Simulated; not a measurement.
BaO2 (MoSi2 or CaC2 type, space group No. 139), PBE (plane waves, PAW). The conduction-band minimum lies at M, with 1 equivalent valley. Second derivatives d²E/dk² of the lowest band at one valley (eV·Å²), along Cartesian directions:

```tsv
direction	d²E/dk²
[100]	17.04
[010]	17.04
[001]	4.738
[110]	17.04
[101]	10.89
[011]	10.89
```

### Question
Find the principal effective masses, the density-of-states mass and the conductivity mass.

### Answer
Off-diagonal terms follow from H_xy = H[110] − (H_xx + H_yy)/2, and m*/mₑ = 7.620 eV·Å² over each eigenvalue: 0.45, 0.45, 1.6. One valley's DOS mass (m₁m₂m₃)^(1/3) = 0.69, conductivity mass 3/(Σ 1/mᵢ) = 0.59 mₑ.

### Question
What effective density of states Nc follows at 300 K for parabolic valleys?

### Answer
Nc = 2.509e19 × 1 × (0.69)^(3/2) ≈ 1.4e19 cm⁻³.

Space group I4/mmm (MoSi2 or CaC2 type). The workflow started from an entry of the Crystallography Open Database (COD). Whether it is the stable phase at ambient conditions was not checked. Symmetry was held in the PBE relaxation; whether a distortion lowers the energy is not shown. Spin–orbit coupling is left out wherever it is not named.

Potentials: the later of the program's two PAW sets.

Edges and masses are those of Kohn–Sham bands, whose gap is no quasiparticle gap.
